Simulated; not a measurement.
# Computed properties of V

V:
```cif
data_V2
_chemical_formula_sum 'V2'
_space_group_name_H-M_alt 'P 1'
_space_group_IT_number 1
_cell_length_a 3.46536
_cell_length_b 3.46536
_cell_length_c 3.46536
_cell_angle_alpha 60.000
_cell_angle_beta 60.000
_cell_angle_gamma 60.000
loop_
_space_group_symop_operation_xyz
  'x, y, z'
loop_
_atom_site_label
_atom_site_type_symbol
_atom_site_fract_x
_atom_site_fract_y
_atom_site_fract_z
_atom_site_occupancy
V1 V 0.00000 0.00000 0.00000 1
V2 V 0.50000 0.50000 0.50000 1
```
Starting moments (μB, in the order of the atoms V V): 0.9 -0.9.

Space group Pm-3m (No. 221), simple cubic; conventional cell a = b = c = 2.450 Å, α = β = γ = 90.00°.

Method: the unnamed program at the r²SCAN level (PAW). Geometry: relaxed at this level of theory. Other levels are named where they apply.

**Cell and energy**

```yaml
volume_per_atom: 14.71 Å³
density: 5.75 g/cm³
```

**Electronic structure**

```yaml
electronic_character: metallic (no gap)
Density of states at the Fermi level: 1.7 states/eV per atom (mean over ±0.08 eV)
```

**Magnetism**

```yaml
magnetic_order: antiferromagnetic
net_moment: 0.00 μB per atom
```

**Mechanics**

```yaml
Bulk modulus (Birch–Murnaghan fit): 104 GPa
Pressure derivative B′: 3.3
mechanical_stability: unstable (C has a negative eigenvalue)
```

A made-up cell: these elements were put on the sites of a structure type; neither database checked (COD, Materials Project) lists it. It is not the phase usual at ambient conditions (space group No. 229). Symmetry was held in the r²SCAN relaxation, as lowered by the spin order. Spin order of the final state: antiferromagnetic, chosen from 3 collinear starts compared on coarse meshes (ties went to the first, and starts can fall back to one state), not a proven ground state. Other orbital occupations within this spin state were not tried. Point labels and valley counts follow the cell and symmetry of the run, lower than the named group.

Potentials: the later of the program's two PAW sets.
